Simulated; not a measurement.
# ZrCoF6: which magnetic state is lowest?

All numbers below come from DFT PBE, scalar-relativistic, plane waves, PAW.

```
Zr Co F
1.0
     0.00000    3.99450    3.99450
     3.99450    0.00000    3.99450
     3.99450    3.99450    0.00000
Zr Co F
1 1 6
Direct
  0.50000 0.50000 0.50000
  0.00000 0.00000 0.00000
  0.74800 0.25200 0.25200
  0.25200 0.74800 0.25200
  0.25200 0.74800 0.74800
  0.74800 0.25200 0.74800
  0.25200 0.25200 0.74800
  0.74800 0.74800 0.25200
```

The plane-wave cutoff is 420 eV and the Γ-centred k-mesh is 8×8×8. The occupation rule is Gaussian smearing, 0.02 eV. The list of starting moments (μB, in atom order) is 0 3 0 0 0 0 0 0 and the check for lower electronic states after the SCF is on.

The large starts are 0 4.5 0 0 0 0 0 0 μB. The small starts are 0 0.5 0 0 0 0 0 0 μB. Site moments are spin moments in atom-centred spheres that scale with the neighbour distance. The states are those that the runs reached from these starts; a lower one can exist. No antiferromagnetic start is among these.

Task: Starts tried: no spin; ferromagnetic; large parallel starting moments; small parallel starting moments. Which state comes out lowest, and what are the moments?

Result: The lowest state is ferromagnetic, reached from every spin-polarised start, with site moments (μB) Co +2.57.

```csv
start,ends,energy above lowest (meV/atom),site moments (μB),gap on mesh (eV),P (GPa)
no spin,non-magnetic,167,none over 0.05,metal,3.1
ferromagnetic,ferromagnetic,0.00,Co +2.57,0.55,6.6
large parallel starting moments,ferromagnetic,0.00,Co +2.57,0.55,6.6
small parallel starting moments,ferromagnetic,0.00,Co +2.57,0.55,6.6
```

Cost: 4 runs of about 14 core-minutes in all, on AMD EPYC 7R43 (Zen 3) (shared hosts).